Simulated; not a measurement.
BN (P6_3/mmc), relaxed with LDA (plane waves, PAW): a = b = 2.4889 Å, c = 6.4927 Å, α = β = 90.00°, γ = 120.00°.

- gap (eV): 4.03
- ΔH_f (eV/atom): -1.46
- electron conductivity mass (mₑ): 0.64

Task: The same phase is relaxed and computed with PBE in the same code. What are the cell and these values now?

Result: a = b = 2.512 Å, c = 8.411 Å, α = β = 90.00°, γ = 120.00°.

* **gap (eV)**: 4.38
* **ΔH_f (eV/atom)**: -1.24
* **electron conductivity mass (mₑ)**: 0.62

Relaxed far from the usual cell of the phase: BN, P6_3/mmc (B on 2c, N on 2d) with PBE. Weakly bound layers, chains or molecules computed without a dispersion correction, so cells and soft constants are ill determined: BN, P6_3/mmc (B on 2c, N on 2d) with LDA; BN, P6_3/mmc (B on 2c, N on 2d) with PBE. All cells were relaxed under the symmetry of their starts (and spin orders); stability against distortions was not tested throughout.

Potentials: the later of the program's two PAW sets.

The program is a plane-wave DFT code.

Formation energies count from the lowest solids of the elements computed at the same level, not from gases.
